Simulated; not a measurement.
# MgTe2 under compression: one row to predict

The cell was reached from a generator's guess, though it ends in a space group that the part of the Crystallography Open Database at hand lists for this formula.

All numbers below come from DFT PBE, scalar-relativistic, plane waves, PAW. Settings of the last relaxation (12-atom cell): 420 eV, 4×4×4 k points, Gaussian smearing of 0.02 eV, no spin polarisation.

```cif
data_structure
_symmetry_space_group_name_H-M 'P 1'
_symmetry_Int_Tables_number 1
_cell_length_a 7.1089
_cell_length_b 7.1089
_cell_length_c 7.1089
_cell_angle_alpha 90.000
_cell_angle_beta 90.000
_cell_angle_gamma 90.000
_cell_volume 359.25
loop_
_atom_site_label
_atom_site_type_symbol
_atom_site_fract_x
_atom_site_fract_y
_atom_site_fract_z
_atom_site_occupancy
Mg1 Mg 0.00000 0.00000 0.00000 1
Mg2 Mg 0.50000 0.00000 0.50000 1
Mg3 Mg 0.00000 0.50000 0.50000 1
Mg4 Mg 0.50000 0.50000 0.00000 1
Te1 Te 0.38672 0.38672 0.38672 1
Te2 Te 0.11328 0.61328 0.88672 1
Te3 Te 0.61328 0.88672 0.11328 1
Te4 Te 0.88672 0.11328 0.61328 1
Te5 Te 0.61328 0.61328 0.61328 1
Te6 Te 0.88672 0.38672 0.11328 1
Te7 Te 0.38672 0.11328 0.88672 1
Te8 Te 0.11328 0.88672 0.38672 1
```

The cell was set to several volumes, with shape and atoms relaxed at each where symmetry leaves them free. Pressure is positive in compression, and energies count from the lowest row.

| row | V (Å³/atom) | P (GPa) | ΔE (meV/atom) | gap on mesh (eV) |
| --- | --- | --- | --- | --- |
| 1 | 26.345 | 6.41 | 63.9 | 0.82 |
| 2 | 27.243 | 4.38 | 33.8 | 0.91 |
| 3 | 28.142 | ? | ? | ? |
| 4 | 29.040 | 1.22 | 3.3 | 1.06 |
| 5 | 29.938 | -0.01 | 0.0 | 1.13 |
| 6 | 30.836 | -1.05 | 3.0 | 1.19 |
| 7 | 31.734 | -1.93 | 11.4 | 1.21 |
| 8 | 32.932 | -2.90 | 29.6 | 1.20 |

Question: Find B = −V·ΔP/ΔV from rows 4 and 6 and from rows 1 and 2, and from the two its slope B′ and its value B0 at zero pressure.

Answer: Rows 4 and 6 give −(29.040 + 30.836)/2 × (-1.05 − (1.22))/(30.836 − 29.040) = 37.8 GPa at a mean pressure of 0.08 GPa. Rows 1 and 2 give −(26.345 + 27.243)/2 × (4.38 − (6.41))/(27.243 − 26.345) = 60.6 GPa at a mean pressure of 5.39 GPa. So B′ = (60.6 − 37.8)/(5.39 − (0.08)) = 4.29 and B0 = 37.8 − 4.29 × (0.08) = 37.5 GPa. A third-order Birch–Murnaghan fit to all the energies gives B0 = 37.6 GPa and B′ = 4.5.

Question: Estimate the pressure and energy of row 3.

Answer: From row 5, V0 = 29.938 × (1 + (-0.01)/37.5) = 29.930 Å³/atom. Murnaghan's form P = (B0/B′)·[(V0/V)^B′ − 1] gives (37.5/4.29) × [(29.930/28.142)^4.29 − 1] = 2.64 GPa; the computed pressure is 2.67 GPa, so the estimate is off by -0.03 GPa. The work of compression from row 4, with the mean of the two pressures, gives ΔE = 3.3 + (2.64 + 1.22)/2 × (29.040 − 28.142)/160.2 × 1000 = 14.1 meV/atom (1 eV/Å³ = 160.2 GPa); the computed value is 14.1 meV/atom.

Question: Fit the gap against pressure through the other rows and estimate it at the computed pressure of row 3.

Answer: Over the 7 rows the mean pressure is 0.8743 GPa and the mean gap is 1.074 eV. The sums of products of deviations are S_xx = 69.65 and S_xy = -3.116, so the slope is -3.116/69.65 = -0.04474 (r = -0.99, rms misfit 0.02 eV). At 2.67 GPa the line gives 1.074 + (-0.04474) × (2.67 − 0.8743) = 0.99 eV. The computed value is 0.99 eV, so the line is off by 0.00 eV, no more than the largest miss among the fitted rows (0.04 eV).

Spin–orbit coupling, which can matter for Te, is left out. Kohn–Sham gaps at this level usually fall short of measured ones. The missing spin–orbit coupling can work the other way here. All volumes keep the k mesh of the relaxed cell. A later test with randomly moved atoms came back to the same energy, though modes that don't fit the test's cell weren't probed.

Wall times with 12 atoms in the input, where recorded: PBE relaxation (7 runs), 64 to 80 s each; PBE cell relaxation (2 runs), 48 to 99 s each. They ran on one thread of Arm Neoverse V1. Launch command: `dft run input.yaml --threads 1 --pin off --max-ram 2560MiB --backend cpu --events-out ev --progress --plain --runs-dir out`. The times give a sense of scale, and aren't a controlled comparison. The hosts were shared with other jobs. The program was a development build.
